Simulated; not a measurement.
The relaxed structure here is a generated cell of ZrGe: the first start was made by placing the elements on the sites of a structure type, and the end was not matched to a known phase here, so it may be hypothetical.

One stationary structure of ZrGe. The numbers are results of r2SCAN (plane waves to 500 eV, PAW, scalar-relativistic), not measurements.

```cif
data_Ge3Zr3
_chemical_formula_sum 'Zr3 Ge3'
_space_group_name_H-M_alt 'P 1'
_space_group_IT_number 1
_cell_length_a 6.33019
_cell_length_b 6.33019
_cell_length_c 4.05765
_cell_angle_alpha 90.000
_cell_angle_beta 90.000
_cell_angle_gamma 120.000
loop_
_space_group_symop_operation_xyz
  'x, y, z'
loop_
_atom_site_label
_atom_site_type_symbol
_atom_site_fract_x
_atom_site_fract_y
_atom_site_fract_z
_atom_site_occupancy
Zr1 Zr 0.50000 0.00000 0.00000 1
Zr2 Zr 0.50000 0.50000 0.00000 1
Zr3 Zr 0.00000 0.50000 0.00000 1
Ge1 Ge 0.00000 0.00000 0.00000 1
Ge2 Ge 0.33333 0.66667 0.50000 1
Ge3 Ge 0.66667 0.33333 0.50000 1
```

**Question.** Determine the symmetry and give the standard cell with its independent sites.

**Answer.** Space group P6/mmm (No. 191); a = 6.3302 Å, b = 6.3302 Å, c = 4.0577 Å, α = 90.00°, β = 90.00°, γ = 120.00°

```csv
atom,site,symmetry,x,y,z
Zr,3f,mmm,0.0000,0.5000,0.0000
Ge,1a,6/mmm,0.0000,0.0000,0.0000
Ge,2d,-6m2,0.3333,0.6667,0.5000
```

**Question.** Give the shortest distances between elements (the closest pairs, up to four, under 3.6 Å).

**Answer.** Ge–Zr 2.73 Å; Zr–Zr 3.17 Å.

```yaml
volume_per_atom: 23.47 Å³
density: 5.80 g/cm³
band_gap: no gap (metallic)
Density of states at the Fermi level: about 0.90 states/eV/atom (0.05 eV Fermi–Dirac broadening, 9×9×12 k-mesh)
```

No spin polarisation in the result.

The run could not lose the symmetry of its start, so the end can be a saddle point.

All atoms sit on sites fixed by symmetry, so only the cell could relax.
